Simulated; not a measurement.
FeBiO$_{3}$ in space group Ima2 (No. 46; Bi on 4b, Fe on 4a, O on 8c, O on 4b), plane-wave PAW PBEsol. The conduction-band minimum lies at V2, with 2 equivalent valleys. Second derivatives d²E/dk² of the lowest band at one valley (eV·Å²), along Cartesian directions:

```tsv
direction	d²E/dk²
[100]	5.624
[010]	2.611
[001]	3.384
[110]	5.357
[101]	3.929
[011]	2.557
```

Problem. Find the principal effective masses, the density-of-states mass and the conductivity mass.

Solution. Off-diagonal terms follow from H_xy = H[110] − (H_xx + H_yy)/2, and m*/mₑ = 7.620 eV·Å² over each eigenvalue: 1.2, 2.3, 3.6. One valley's DOS mass (m₁m₂m₃)^(1/3) = 2.2, conductivity mass 3/(Σ 1/mᵢ) = 2.0 mₑ.

Problem. What effective density of states Nc follows at 300 K for parabolic valleys?

Solution. Nc = 2.509e19 × 2 × (2.2)^(3/2) ≈ 1.6e20 cm⁻³.

The start of the workflow was typed in or built on a structure type; neither database checked (COD, Materials Project) lists it. It is not the phase usual at ambient conditions (space group No. 161). Symmetry was held in the PBEsol relaxation, as lowered by the spin order; its stability against distortions is not shown here. Magnetic state: antiferromagnetic, chosen from 5 collinear starts compared on coarse meshes (ties went to the first, and starts can fall back to one state), not a proven ground state. No Hubbard U is applied. Point labels and valley counts follow the cell and symmetry of the run, lower than the named group. Spin–orbit coupling is left out wherever it is not named.

Potentials: the earlier of the program's two PAW sets. The files were generated under PBE; for other functionals the program regenerates the frozen cores, and for LDA and PBEsol the local potential too.

Edges and masses are those of Kohn–Sham bands, whose gap is no quasiparticle gap.
